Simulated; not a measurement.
LaSi2:
```xyz
6
Lattice="-2.1709 2.1709 6.9252 2.1709 -2.1709 6.9252 2.1709 2.1709 -6.9252" Properties=species:S:1:pos:R:3 pbc="T T T"
Si     0.0000     0.0000     5.7473
Si     2.1709     0.0000     2.2847
Si     2.1709     0.0000     4.6405
Si     0.0000     0.0000     8.1031
La     0.0000     0.0000     0.0000
La     0.0000     2.1709     3.4626
```

Relaxed with PBE. Special points in fractions of this cell's reciprocal vectors: Γ (0.000, 0.000, 0.000); X (0.000, 0.000, 0.500); P (0.250, 0.250, 0.250); N (0.000, 0.500, 0.000); M (0.500, 0.500, -0.500); S (0.275, 0.725, -0.275); S0 (-0.275, 0.275, 0.275); R (-0.049, 0.049, 0.500); G (0.500, 0.500, -0.049).

### Question
List the band energies nearest the Fermi level at these points for PBE in a plane-wave PAW code.

### Answer
In eV from the Fermi level; about four levels below and three above (degenerate sets whole), none deeper than 8.9 eV; points with the same levels are listed once.

```tsv
k	below	above
Γ	-2.31 -2.31 -1.02 -0.71	0.11 0.69 1.17 1.17
X	-2.76 -2.76 -1.86 -1.86	0.75 0.75 1.74 1.74
P	-2.76 -2.76 -1.84 -1.84	0.62 0.62 1.89 1.89
N	-1.49 -1.03 -0.96 -0.75	0.66 1.22 1.75
M	-2.40 -2.40 -2.30 -2.30	0.25 0.25 0.97 0.97
S	-2.36 -1.95 -1.42 -0.94	0.25 0.90 1.35
R	-2.74 -2.74 -1.89 -1.89	0.71 0.71 1.74 1.74
```

Space group I4_1/amd. The workflow started from an entry of the Crystallography Open Database (COD). Its standing as an ambient phase is unchecked. The cell was relaxed with PBE under the symmetry of its start; whether a distortion lowers the energy is not shown. Spin–orbit coupling is left out wherever it is not named.

Potentials: the later of the program's two PAW sets.
